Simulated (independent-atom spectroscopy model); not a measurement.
**Microprobe k-ratios of Ba₂SrP₂O₈**

Material: Ba₂SrP₂O₈, density 4.783 g/cm³ (from a DFT-relaxed cell). k-ratios are calculated against notional pure-element standards by Monte Carlo with 8000 tracks; absorption is included, secondary fluorescence is not, and H to Be give no line. Absorption of lines under 1 keV comes from tables that are poor there, so their k-ratios are uncertain by tens of per cent; lines near an edge of the matrix are ill-defined too.

Input settings:

```yaml
task: "epma"
elements: ["Ba", "Sr", "P", "O"]
counts: [2, 1, 2, 8]
density: 4.783   # g/cm^3
beam_energy: 20.0   # keV
take_off_angle: 40   # deg
```

Beam 20 keV at normal incidence, take-off angle 40°.

| line | mass share (%) | k-ratio | k / mass fraction | escaping fraction | mean depth (nm) |
| --- | --- | --- | --- | --- | --- |
| Ba Lα | 49.7 | 0.430 | 0.86 | 0.89 | 530 |
| Sr Lα | 15.9 | 0.105 | 0.66 | 0.50 | 600 |
| P Kα | 11.2 | 0.0692 | 0.62 | 0.49 | 600 |
| O Kα | 23.2 | 0.104 | 0.45 | 0.19 | 650 |

Run: 1.1 s of CPU time on 1 thread of Intel(R) Xeon(R) Processor @ 2.60GHz (shared host), peak memory 0.87 GiB. The time includes the standards where they had not yet been cached.
